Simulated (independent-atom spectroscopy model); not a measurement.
# Angle-resolved photoemission from 6.1 nm TiN on Si

Calculated: angle-resolved photoelectron peak ratio of a uniform film on a substrate, with effective attenuation lengths from TPP-2M inelastic mean free paths (nominal band gaps) corrected for elastic scattering by the single-scattering albedo, Dirac-Hartree-Slater cross sections, magic-angle geometry in the dipole approximation. Angles are from the surface normal. Film TiN (5.09 g/cm³) on Si (2.33 g/cm³), photon energy 1486.7 eV, peaks Ti 2p3/2 (film) and Si 2s (substrate).

Attenuation lengths: 1.66 nm for the film peak in the film, 2.08 nm for the substrate peak in the film and 2.75 nm in the substrate.

The ratio is R = R∞·[1 − exp(−d/(L_f cos θ))]/exp(−d/(L_s cos θ)), with L_f and L_s the first two lengths and R∞ = 3.193 the ratio of the bulk signals, which holds the third.

```tsv
emission angle (°)	film/substrate ratio
0	58.6
10	61.4
20	71.1
30	93.2
40	146
45	201
```
